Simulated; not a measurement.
HgTe:
```xyz
6
Lattice="4.7402 0.0000 0.0000 -2.3701 4.1051 0.0000 0.0000 0.0000 10.4029" Properties=species:S:1:pos:R:3 pbc="T T T"
Hg     1.6228     2.8108     0.0000
Hg     1.4946     0.0000     6.9353
Hg    -0.7473     1.2944     3.4676
Te     1.2127     2.1004     5.2014
Te     2.3149     0.0000     1.7338
Te    -1.1575     2.0048     8.6691
```

Relaxed with PBE.

**Question.** Give the Bader charges and basin volumes of the independent atoms, DFT-PBE with PAW potentials.

**Answer.** 

```
atom  Bader charge (e)  Bader volume (Å³)
----  ----------------  -----------------
Hg1              +0.12               30.0
Te4              -0.12               37.5
```

Space group P3_221. The workflow started from a Materials Project entry (that database holds measured and hypothetical structures alike); the Crystallography Open Database copy checked does not list it. It is not the phase usual at ambient conditions (space group No. 216). The cell was relaxed with PBE under the symmetry of its start; its stability against distortions is not shown here. Scalar-relativistic: spin–orbit coupling is off unless named, which matters more the heavier the elements.

Potentials: the later of the program's two PAW sets.
